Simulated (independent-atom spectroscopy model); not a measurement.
ThCo₃: X-ray fluorescence

Material: ThCo₃, density 11.232 g/cm³ (from a DFT-relaxed cell). Calculated with the Sherman equation for a thick sample under monochromatic light: primary fluorescence only, ideal detector. Only a fixed set of main lines is modelled (Kα, Kβ; from Sc Lℓ, Lη, Lα, Lβ1-4,6,15, Lγ1-3; from Gd Mα and Mβ, which are rough), and Siegbahn partners within 80 eV are merged at their weighted mean. Lines under 1 keV or 0.3 % are left out.

Conditions: 8.048 keV photons, incidence 45°, take-off 45° from the surface.

```tsv
energy (keV)	assignment	relative intensity	depth (μm)
2.996	Th Mα1,2	4.6	0.64
3.147	Th Mβ	3.3	0.70
6.925	Co Kα1,2	100.0	1.1
7.649	Co Kβ1,3	15.0	1.2
```

The depth is the 1/e sampling depth of each line in this geometry.
